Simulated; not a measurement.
NbO in space group Pm-3m (No. 221; Nb on 3c, O on 3d) at seven volumes, PBEsol in a plane-wave PAW code, scaled uniformly. One row is withheld.

```
V (Å³/atom)  P (GPa)
-----------  -------
11.165         30.62
11.533         18.69
11.901          8.61
12.269          0.00
12.637             ?
13.005        -13.51
13.373        -18.80
```

**Question.** Fit the shown pressures and predict the withheld one.

**Answer.** P = (3/2)B₀(x^(7/2) − x^(5/2))[1 + (3/4)(B′ − 4)(x − 1)] with x = (V₀/V)^(2/3). Least squares on the six rows gives V₀ = 12.269 Å³/atom, B₀ = 264 GPa, B′ = 4.40. At V = 12.637, x = 0.9805 and P = -7.31 GPa. The run itself gave -7.30 GPa.

The workflow started from an entry of the Crystallography Open Database (COD), which files this formula under 3 space groups. Whether it is the stable phase at ambient conditions was not checked. The cell was relaxed with PBEsol under the symmetry of its start; of distortions, only those at the zone centre were tested. No spin polarisation was allowed.

Potentials: the later of the program's two PAW sets.
